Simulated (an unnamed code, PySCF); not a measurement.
# Data sheet of H3ISi (SMILES [SiH3]I)

**Molecular properties.** Dipole moment: 1.11 D (PBE/def2-TZVPD, PySCF) [1]. Dipole moment: 1.23 D (PBE0/def2-TZVPD, PySCF) [1]. Highest occupied level: -6.60 eV (PBE/def2-TZVPD, PySCF) [1]. Highest occupied level: -7.73 eV (PBE0/def2-TZVPD, PySCF) [1]. Mean static polarisability: 66.9 bohr³ (PBE/def2-TZVPD, PySCF) [1]. Mean static polarisability: 64.7 bohr³ (PBE0/def2-TZVPD, PySCF) [1]. Orbital gap: 4.81 eV (PBE/def2-TZVPD, PySCF) [1]. Orbital gap: 6.73 eV (PBE0/def2-TZVPD, PySCF) [1]. Atomisation energy: 310.6 kcal/mol (CCSD(T)/CBS(def2-TZVPP,def2-QZVPP) + [CCSDT(Q) - CCSD(T)]/def2-TZVPP + [CCSDTQ - CCSDT(Q)]/def2-SVP, the unnamed code) [2].

[1] gas phase, geometry B3LYP-D3(BJ)/def2-TZVP. [2] electronic, to ground-state atoms. No spin-orbit coupling.

Each value carries the errors of the level beside it; levels differ from row to row.
